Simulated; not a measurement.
## Settings compared: YbCdSi

Run with:

```bash
dft run input.yaml --threads 1 --pin off --max-ram 2560MiB --backend cpu --events-out ev --progress --plain --runs-dir out
```

input.yaml:

```yaml
crystal:
  lattice:
    - [2.122027, 3.783672, 0.050257]
    - [-2.127236, 3.786679, -0.004885]
    - [0.095463, 0.045351, 7.764042]
  atoms:
    - { symbol: Yb, position: [0.983063, 0.998703, 0.00266] }
    - { symbol: Yb, position: [0.992473, 0.935034, 0.493811] }
    - { symbol: Cd, position: [0.280245, 0.330932, 0.232965] }
    - { symbol: Cd, position: [0.642029, 0.687628, 0.737145] }
    - { symbol: Si, position: [0.270537, 0.459426, 0.70437] }
    - { symbol: Si, position: [0.667726, 0.611404, 0.20193] }
kpoints:
  mp_grid: { grid: [5, 5, 3], shift: [0.0, 0.0, 0.5] }
magnetization:
  spin_polarized: true
scf:
  occupations: { method: fermi_dirac }
hamiltonian:
  pseudopotentials: { kind: paw }
  xc: r2scan
basis:
  ecutwfc: 500
output:
  forces: true
  stress: true
  eigenvalues: true
```

Origin of the cell: a cell with some sites substituted, so it need not be a known compound.

The smearing width isn't typed, so it takes its default of 0.1 eV.

Output of this run (shortened):

```
SCF iter   1: F=—  HF=-45427.287470 eV  Δρ=2.27e-2  dr2=4.02e0  dr2_τ=2.78e-2  dr2_m=0.00e0  M=0.000 μB ∫|m|=0.000 μB  defer=4
SCF iter   2: F=—  HF=-45427.069088 eV  Δρ=1.80e-2  dr2=2.58e0  dr2_τ=3.36e-3  dr2_m=0.00e0  M=0.000 μB ∫|m|=0.000 μB  defer=60
SCF iter   3: F=—  HF=-45429.092709 eV  Δρ=1.30e-1  dr2=9.59e1  dr2_τ=1.17e-2  dr2_m=0.00e0  M=0.000 μB ∫|m|=0.000 μB  defer=60  recentre
SCF iter   4: F=—  HF=-45427.071721 eV  Δρ=2.16e-2  dr2=2.20e0  dr2_τ=2.66e-3  dr2_m=0.00e0  M=0.000 μB ∫|m|=0.000 μB  defer=18
SCF iter   5: F=—  HF=-45421.035610 eV  Δρ=1.77e-1  dr2=3.05e1  dr2_τ=3.18e-2  dr2_m=1.18e1  M=6.188 μB ∫|m|=6.188 μB  defer=70
[… 23 lines left out …]
SCF iter  29: F=—  HF=-45426.654883 eV  Δρ=4.82e-5  dr2=1.39e-5  dr2_τ=2.62e-8  dr2_m=0.00e0  M=0.000 μB ∫|m|=0.000 μB  defer=63
SCF iter  30: F=—  HF=-45426.654883 eV  Δρ=1.60e-5  dr2=1.13e-6  dr2_τ=1.81e-9  dr2_m=0.00e0  M=0.000 μB ∫|m|=0.000 μB  defer=63
SCF iter  31: F=—  HF=-45426.654883 eV  Δρ=4.75e-6  dr2=1.33e-7  dr2_τ=3.85e-10  dr2_m=0.00e0  M=0.000 μB ∫|m|=0.000 μB  defer=63
SCF iter  32: F=—  HF=-45426.654883 eV  Δρ=1.31e-5  dr2=1.00e-6  dr2_τ=2.19e-10  dr2_m=0.00e0  M=0.000 μB ∫|m|=0.000 μB  recentre
SCF iter  33: F=-45426.654883 eV  HF=-45426.654883 eV  Δρ=6.14e-7  dr2=2.15e-9  dr2_τ=9.52e-12  dr2_m=0.00e0  M=0.000 μB ∫|m|=0.000 μB
SCF 1 converged in 33 iterations: F = -45426.654883 eV  dr2 = 2.15e-9
SCF converged after 33 iterations
Magnetization: 0.0000 μB (48.0000 up, 48.0000 down)
Absolute magnetization: 0.0000 μB (∫|ρ↑−ρ↓|)
Spin contamination: 0.0000 ħ² per cell (⟨S²⟩ above its minimum at these occupations)
Per-site moments (μB) at R_I (Å): [(0.0, 1.125327), (0.0, 1.002232), (0.0, 0.946242), (0.0, 0.951979), (0.0, 0.951979), (0.0, 0.946242)]
Free energy (F): -45426.654883 eV
Harris-Foulkes:  -45426.654883 eV  (|F-HF|=9.75e-10)
Internal energy: -45426.470775 eV  (E = F + TS)
E sigma→0 (E₀):  -45426.562829 eV
Entropy (-TS):   -0.184108 eV (-30.685 meV/atom)
Fermi energy:    13.742105 eV
--- Per-component energies (eV) ---
  E_band       = -705.028129
  E_kinetic    = 1822.390900
  E_local      = -18751.391831  (includes V_loc(G=0)·N_el)
  E_nonlocal   = 1188.747563
  E_hartree    = 8448.146342
  E_xc         = -773.296700
  E_vxc        = -1068.032563  (∫ρ·V_xc dr)
  E_paw        = -23962.264692  (= ΣΔE_a)
  E_vpaw       = -861.430260  (= ΣTr[D̂ρ^β])
  E_aug_tail   = 0.000024  (compensation charges beyond the density's cutoff)
  E_vtau       = 68.392422  (kinetic-family band-sum trace: ∫τ·v_τ [+ j·A + Jᵃ·Aᵃ] dr)
  E_ewald      = -13399.218386
  E_core_change = 0.416005  (= ΣΔE_core)
  E_smearing   = -0.184108  (= −TS)
[… 4 lines left out …]
  atom   2  Yb    -2.789970     1.804092    -2.327327
  atom   3  Cd     2.440325     0.874521     0.719038
  atom   4  Cd    -1.034883     1.030662     0.843218
  atom   5  Si     3.810810    -2.764634     1.570806
  atom   6  Si    -2.735043    -0.393841     0.316939
  max |Σ_I F_I| component: 5.43e-6 eV/Å
--- Stress (GPa, compression-positive) ---
       14.301696       4.310196       2.371281
        4.310195      14.832303      -0.947061
        2.371281      -0.947061       7.553866
  P = ⅓ Tr σ = 12.2293 GPa (122.293 kbar)
```

The same input was run again with these changes:

1. `hamiltonian.xc` r2scan → revpbe
2. `kpoints.mp_grid.grid` [5, 5, 3] → [6, 6, 4]; `basis.ecutwfc` 500 → "22.0 Ry"; `hamiltonian.xc` r2scan → revpbe
3. `kpoints.mp_grid.shift` [0.0, 0.0, 0.5] → [0.5, 0.5, 0.5]; `basis.ecutwfc` 500 → "400 eV"
4. `kpoints.mp_grid.grid` [5, 5, 3] → [1, 1, 1]; `scf.max_iter` default → 100

```tsv
run	end	SCF iterations	P (GPa)	max force component (eV/Å)	moment (μB)	ΔE(σ→0) (meV/atom)
base	converged	33	12.23	3.811	0.00	0
1	converged	34	15.24	3.806	0.00	–
2	converged	30	15.61	3.825	0.00	–
3	converged	42	12.24	3.850	0.00	-0.56
4	converged	53	18.55	2.334	0.01	1854.28
```

Energies are compared only where functional, datasets, charge and starting cell are the same.

Not properties of the system: run 2 (too coarse or loose: `basis.ecutwfc` = "22.0 Ry"), run 4 (one k-point for a small cell).

Caveats of the base run: f shells without a U or exact exchange are poorly placed; no spin-orbit coupling, though heavy elements are present; spin is on but no moment was typed; the k mesh is coarse if the cell is a metal.

Run 1: forces of this functional can be a tenth off on datasets made under PBE.
Run 2: forces of this functional can be a tenth off on datasets made under PBE; the cutoff lies below the datasets' advice.
Run 3: the cutoff lies below the datasets' advice.
Run 4: one start, so the magnetic state may not be the lowest.

The base run ran for 4.5 min on 1 thread of Intel(R) Xeon(R) Platinum 8375C CPU @ 2.90GHz (Ice Lake), with other jobs on the host, peak memory 0.96 GiB, from the program's own first density.
